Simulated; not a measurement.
Input and command of a plane-wave DFT calculation:

```yaml
crystal:
  lattice:
    - [3.048475863, 0.0, 0.0]
    - [0.0, 3.048475863, 0.0]
    - [0.0, 0.0, 3.048475863]
  atoms:
    - { symbol: Sc, position: [0.5, 0.5, 0.5], spin: -0.37 }
    - { symbol: Co, position: [0.0, 0.0, 0.0], spin: 1.1 }
basis:
  ecutwfc: 500
kpoints:
  mp_grid: { grid: [14, 14, 14] }
hamiltonian:
  xc: r2scan
scf:
  occupations: { method: gaussian, width: 0.1 }
output:
  forces: true
  stress: true
  eigenvalues: true
  populations: true
magnetization:
  spin_polarized: true
relax:
  adjacent_minimum: "off"
  f_tol: 0.008
  max_steps: 50
  cell: { stress_tol: 0.08, p_target: 10.0 }
```

```bash
dft run input.yaml --threads 1 --pin off --max-ram 2560MiB --backend cpu --events-out ev --progress --plain --runs-dir out
```

Processor: Intel(R) Xeon(R) Processor @ 2.70GHz, 1 thread, on a host shared with other jobs.

Q: How long does it run, and how much memory does it take?

A: About 77 s on 1 thread of Intel(R) Xeon(R) Processor @ 2.70GHz, with other jobs on the host, peak memory 0.55 GiB. It solves 19 bands at 120 k points (the mesh reduced by symmetry) with about 739 plane waves (on the last cell), in 38 SCF iterations over 3 ionic steps.
